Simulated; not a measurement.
**Two states of EuF2**

```xyz
6
Lattice="3.0143 3.0143 0.0000 -3.0143 3.0143 0.0000 0.0000 0.0000 6.0287" Properties=species:S:1:pos:R:3 pbc="T T T"
Eu    0.0000    0.0000    0.0000
Eu    0.0000    3.0143    3.0143
F     1.5072    1.5072    1.5072
F    -1.5072    1.5072    4.5215
F     1.5072    1.5072    4.5215
F    -1.5072    1.5072    1.5072
```

Single point with r2SCAN. Cutoff 500 eV, PAW datasets, 6×6×4 Γ-centred k mesh, fermi-dirac filling (width 0.05 eV).

State A: Eu1 up, Eu2 up (collinear spin). State B: Eu1 up, Eu2 down (collinear spin).

Problem. Which state is lower, and how do they differ?

Solution. They are level within 1 meV an atom.

```
state  free energy (meV/atom)  largest moment in a small sphere (μB)  net moment (μB/cell)  gap on mesh (eV)  pressure (GPa)  largest force (eV/Å)
    A                     0.0                                   6.83                 14.00              0.07            -6.6                  0.00
    B                     0.7                                   6.83                  0.00              0.30            -6.6                  0.00
```

Origin: a known structure type with other elements, at an estimated volume, so it need not be a known compound. Caveats: semilocal functionals often miss the gap of such magnets; the gap is not wide against the smearing; f shells without a U or exact exchange are poorly placed.

Time and hardware: of two timed runs behind this (inputs of 6 atoms), the shorter took 44 s of wall time and the longer 49 s, on one thread (processor not recorded). The program was a development build.
